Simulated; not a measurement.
# From formation energies to a reaction energy: SnP5

Method: DFT PBE, scalar-relativistic, plane waves, PAW. Settings: cutoff 420 eV, Γ-centred meshes spaced at most about 0.3 Å⁻¹, and about 0.25 Å⁻¹ or finer for metals (2π included), Gaussian smearing. No spin polarisation.

The zero of energy is the elements' standard structures at the same level; no fitted shifts are applied. The references include grey tin and black phosphorus.

Temperature and zero-point effects are left out. In SnP5 P6/mmm an odd number of electrons in the primitive cell allows no gap without spin; a larger cell or a magnetic state could open one. The reference form of P is held partly by dispersion forces, which this level lacks.

A trial structure of SnP5 (reached from: KAu5 type (P6/mmm); relaxed: space group P6/mmm (No. 191), a = 6.290 Å, c = 3.156 Å) has a formation energy of 0.426 eV/atom. It holds P–P bonds in all directions (shortest 2.41 Å). At its composition the lowest mixture among the elements and 3 reference phases computed alike (others may be missing) consists of these:

```tsv
phase	source	ΔE_f (eV/atom)
P (solid)	element	-0.001
SnP3 (R-3m)	COD	-0.040
```

The lowest database cell of P (-0.001) lies slightly below the reference, hence the non-zero entry.

Q: Write the balanced decomposition and find its energy per atom, per formula unit and per mole of formula units.

A: Balancing Sn and P gives SnP5 → 2 P + SnP3. The left side holds 6 atoms, and the products take 2/6 (P) and 4/6 (SnP3) of them. The mixture therefore lies at 2/6 × (-0.001) + 4/6 × (-0.040) = -0.027 eV/atom. The reaction energy is -0.027 − (0.426) = -0.453 eV/atom. Times 6 atoms that is -2.718 eV per SnP5, and times 96.485 it is -262 kJ per mole of SnP5. Decomposition is downhill, so the trial structure is unstable against this mixture.
